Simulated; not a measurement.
Te2Mo in space group I4_1/amd (No. 141; Mo on 4b, Te on 8e), plane-wave PAW PBE, all energies at zero smearing, with the estimated change up to a 700 eV cutoff added, with one set of potentials and settings (totals compare only within such a set). Cell of 6 atoms (2 Mo, 4 Te): -37830.311 eV.

```json
[
 {"element": "Mo", "reference phase": "Im-3m, 1 atoms in the cell", "E (eV/atom)": "-4956.0212"},
 {"element": "Te", "reference phase": "P3_221, 3 atoms in the cell", "E (eV/atom)": "-6979.9590"}
]
```

Formation energy per atom, worked out: (-37830.311 − 2×(-4956.0212) − 4×(-6979.9590))/6 = 0.261 eV/atom (25 kJ per mol of atoms), at 0 K, without zero-point energy or fitted corrections.

The cell is a constructed one: a structure type filled with these elements; neither database checked (COD, Materials Project) lists it. It is not the phase usual at ambient conditions (space group No. 194). Symmetry was held in the PBE relaxation; its stability against distortions is not shown here. The run is not spin-polarised. The references are the lowest solids computed at this level, not always the standard phases. Spin–orbit coupling is left out wherever it is not named.

Potentials: the later of the program's two PAW sets.
